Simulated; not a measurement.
B:
```xyz
12
Lattice="2.4421 1.4100 4.1615 -2.4421 1.4100 4.1615 0.0000 -2.8199 4.1615" Properties=species:S:1:pos:R:3 pbc="T T T"
B     -1.5732     0.9083     2.8059
B      1.5732    -0.9083     9.6785
B      0.0000    -1.8166     2.8059
B      0.0000     1.8166     9.6785
B      1.5732     0.9083     2.8059
B     -1.5732    -0.9083     9.6785
B     -1.0023     0.5787     4.4649
B      1.0023    -0.5787     8.0195
B      0.0000    -1.1574     4.4649
B      0.0000     1.1574     8.0195
B      1.0023     0.5787     4.4649
B     -1.0023    -0.5787     8.0195
```

Relaxed with r²SCAN+D4. Special points in fractions of this cell's reciprocal vectors: Γ (0.000, 0.000, 0.000); T (0.500, 0.500, 0.500); H2 (0.757, 0.243, 0.500); H0 (0.500, -0.243, 0.243); L (0.500, 0.000, 0.000); S0 (0.372, -0.372, 0.000); S2 (0.628, 0.000, 0.372); F (0.500, 0.000, 0.500).

List the band energies nearest the valence-band maximum at these points for r²SCAN+D4 (plane waves, PAW).

In eV from the valence-band maximum; about four levels below and three above (degenerate sets whole), none deeper than 8.9 eV; points with the same levels are listed once.

```tsv
k	below	above
Γ	-1.45 -0.95 -0.95 -0.39	1.62 4.92 4.92
T	-3.14 -1.97 -1.97 0.00	2.84 2.99 2.99
H2	-2.64 -2.44 -2.06 -1.93	1.88 2.90 3.34
L	-2.80 -2.11 -1.81 -0.69	2.13 3.46 3.95
S0	-2.92 -2.62 -2.13 -1.86	2.03 2.40 3.41
F	-3.10 -2.81 -2.25 -2.11	1.61 2.89 3.05
```

Space group R-3m (α-B12). The cell was relaxed with r²SCAN+D4 under the symmetry of its start.

Potentials: the later of the program's two PAW sets.
